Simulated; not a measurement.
MoN (rock salt)

```xyz
2
Lattice="0.0000 2.1464 2.1464 2.1464 0.0000 2.1464 2.1464 2.1464 0.0000" Properties=species:S:1:pos:R:3 pbc="T T T"
N      0.0000     0.0000     0.0000
Mo     2.1464     2.1464     2.1464
```

Two coordinates are scanned: the volume, and the ratio of the stretch along z (the conventional c axis) to the stretch across it. Atoms keep their fractional coordinates.

Method: PBEsol (plane waves to 420 eV, PAW, scalar-relativistic). k mesh 19×19×19 (Γ-centred), Fermi-Dirac smearing 0.05 eV. The energy includes the smearing's −TS. With partly filled bands, the response to shear is sensitive to the k mesh, so small differences along c/a are uncertain. MoN is run without spin polarisation. MoN was placed on the rocksalt prototype; in this space group it isn't among the measured cells at hand, so whether it has been observed is unchecked; the measured ambient cells at hand have space group No. 186. MoN was relaxed with its symmetry unable to fall. ΔE is measured from the relaxed starting cell.

Q: What ΔE (kJ/mol of atoms) does the calculation give at all points of the grid V/V₀ = 0.920, 0.960, 1.000, 1.040, 1.080 by (c/a)/(c/a)₀ = 0.920, 0.960, 1.000, 1.040, 1.080?

A: ΔE (kJ/mol of atoms), with V/V₀ across and (c/a)/(c/a)₀ down:

```
(c/a)/(c/a)₀ \ V/V₀  0.920  0.960  1.000  1.040  1.080
-------------------  -----  -----  -----  -----  -----
0.920                 17.9   10.1    6.8    7.0   10.2
0.960                 10.1    3.7    1.5    2.8    6.8
1.000                  7.9    1.8    0.0    1.6    5.9
1.040                  9.7    3.3    1.1    2.5    6.6
1.080                 14.6    7.2    4.2    4.8    8.2
```

(Under strain, the slope of the energy per volume gives the stress and its curvature an elastic modulus.)
